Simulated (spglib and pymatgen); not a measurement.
Space group P-3m1 (No. 164); a = b = 3.4263 Å, c = 6.3497 Å, α = β = 90.00°, γ = 120.00°

```tsv
atom	site	symmetry	x	y	z
V	1a	-3m.	0.0000	0.0000	0.0000
Se	2d	3m.	0.3333	0.6667	0.2413
```

**Question.** What layers does a cut along (110) meet, and what is the surface unit cell?

**Answer.** Surface mesh 5.935 Å × 6.350 Å, angle 90.0°, area 37.68 Å². The stacking repeats (up to a lateral shift) every 1.713 Å. Layers (atoms within 0.1 Å grouped), per mesh:

```tsv
layer	height (Å)	atoms	gap to next (Å)
1	0.00	Se2 V	1.71
```

Coordinates from mp-694 of the Materials Project (computed, not measured). By spglib and pymatgen, symprec 0.01 Å.
